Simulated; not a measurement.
A short materials screen. The current through a thin insulator falls as exp(−2kd), with k the slowest decay constant of states in the gap.

The reference row is sapphire. The Fermi level is put at mid-gap. Of the planes computed for each crystal, the one with the slowest decay is listed. Wanted: the thickness for 6 decades of attenuation, and how many decades a 1.0 nm film gains over the reference.

Computed with a plane-wave PAW program, with an older set of its potentials. plane, in the cell as filed, gap, decay constant k, slowest state: r²SCAN, complex band structure, on cells taken as filed or relaxed beforehand.

Not checked to be the ambient phase: KReO4 (I4₁/a, tI24); In2Si2O7 (C2/m, mS22); La4Ti3O12 (R-3, hR19). Cells under pressure at the level used (negative: too large): sapphire −7 GPa, KReO4 (I4₁/a, tI24) −3 GPa, La4Ti3O12 (R-3, hR19) −3 GPa. Spin–orbit coupling is left out unless named; no shift is given for KReO4 (I4₁/a, tI24), In2Si2O7 (C2/m, mS22), La4Ti3O12 (R-3, hR19).

| crystal | plane, in the cell as filed | gap on the mesh (eV) | k at mid-gap (1/Å) | planes computed | slowest state |
|---|---|---|---|---|---|
| sapphire (α-Al2O3), reference | (100) | 6.76 | 0.394 | 1 | at Γ |
| KReO4 (I4₁/a, tI24) | (001) | 4.43 | 0.601 | 2 | at Γ |
| In2Si2O7 (C2/m, mS22) | (100) | 3.61 | 0.308 | 4 | at Γ |
| La4Ti3O12 (R-3, hR19) | (001) | 3.35 | 0.376 | 1 | at Γ |

Working rules: decades per nm = 2k × 10 Å/ln 10 = 8.686 k; thickness = 6/(decades per nm); extra decades of a 1.0 nm film = 1.0 × (row − reference).

Task: Compute decades per nm, thickness and decades beyond the reference for KReO4 (I4₁/a, tI24), showing the steps.

Result: 
decades per nm: 8.686 × 0.601 = 5.220; thickness: 6/5.220 = 1.15 nm; decades beyond the reference: 1.0 × (5.220 − 3.422) = 1.8.

Task: Which order results for decades per nm (highest first)?

Result: The same steps for every row:

| crystal | decades per nm | thickness (nm) | decades beyond the reference |
|---|---|---|---|
| sapphire (α-Al2O3), reference | 3.422 | 1.75 | 0.0 |
| KReO4 (I4₁/a, tI24) | 5.220 | 1.15 | 1.8 |
| In2Si2O7 (C2/m, mS22) | 2.675 | 2.24 | −0.7 |
| La4Ti3O12 (R-3, hR19) | 3.266 | 1.84 | −0.2 |

By decades per nm (highest first): KReO4 (I4₁/a, tI24) (5.220 ± 0.31), sapphire (3.422 ± 0.21) ≈ La4Ti3O12 (R-3, hR19) (3.266 ± 0.20), In2Si2O7 (C2/m, mS22) (2.675 ± 0.16). The ± follows from allowances picked for this note (decay constant k 6 %), carried to first order and added in quadrature; ≈ joins neighbours closer than their two ± added in quadrature. 1 of the 3 others clearly beat the reference on this figure.

The gaps are the functional's own, as a rule smaller than measured ones, and k shrinks with them; planes not computed could decay more slowly; interface matching and symmetry filtering by the electrodes are not included. Where several phases of a formula are at hand, those over 0.1 eV/atom above the lowest were not drawn (by r²SCAN where it compared them, else by the largest value; a layered or molecular lowest phase counts only with a dispersion term); other phases could lie lower still. Crystals of Pb, Bi, Tl or Hg, those whose gap spin–orbit coupling moves by over 0.3 eV, and those of Te, I or Sb with no such test at hand were not drawn. Rows were sampled with a lean to familiar crystals, related or not, whatever their agreement with measurement; tables with many equal figures were not kept. Limits of the draw: gap over 1 eV, no layered crystals, primitive or conventional cells alone; no unfamiliar magnets, and cubic perovskites only if shown or known to be stable. As a rule kept out of such tables: 4f compounds, open-shell compounds run without a Hubbard term, cells found unstable in the tests at hand, cells close to a higher symmetry, and runs set to a pressure or over 12 % in volume from the crystal's fullest run.
